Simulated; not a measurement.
SiC:
```xyz
2
Lattice="0.0000 2.0167 2.0167 2.0167 0.0000 2.0167 2.0167 2.0167 0.0000" Properties=species:S:1:pos:R:3 pbc="T T T"
C      0.0000     0.0000     0.0000
Si     2.0167     2.0167     2.0167
```

Relaxed with PBEsol. Special points in fractions of this cell's reciprocal vectors: Γ (0.000, 0.000, 0.000); X (0.500, 0.000, 0.500); U (0.625, 0.250, 0.625); K (0.375, 0.375, 0.750); L (0.500, 0.500, 0.500); W (0.500, 0.250, 0.750).

Question: List the band energies nearest the Fermi level at these points for PBEsol (plane waves, PAW).

Answer: In eV from the Fermi level; about four levels below and three above (degenerate sets whole), none deeper than 8.9 eV; … stands for higher levels left out; points with the same levels are listed once.

```json
[
 {"k": "Γ", "below": "–", "above": "0.05 0.05 0.05"},
 {"k": "X", "below": "-4.32 -4.32 -0.81", "above": "2.41 …"},
 {"k": "U", "below": "-8.44 -3.49", "above": "1.25 7.52 …"},
 {"k": "L", "below": "-1.04 -1.04", "above": "5.32 5.32 …"},
 {"k": "W", "below": "-8.00 -8.00 -7.13", "above": "4.75 8.04 …"}
]
```

Space group Fm-3m (rock salt). This is a known high-pressure phase of the composition, computed here at zero pressure and temperature. The cell was relaxed with PBEsol under the symmetry of its start; its stability against distortions is not shown here. Its formation energy is positive at this level, so the cell may be metastable or incomplete.

Potentials: the later of the program's two PAW sets.
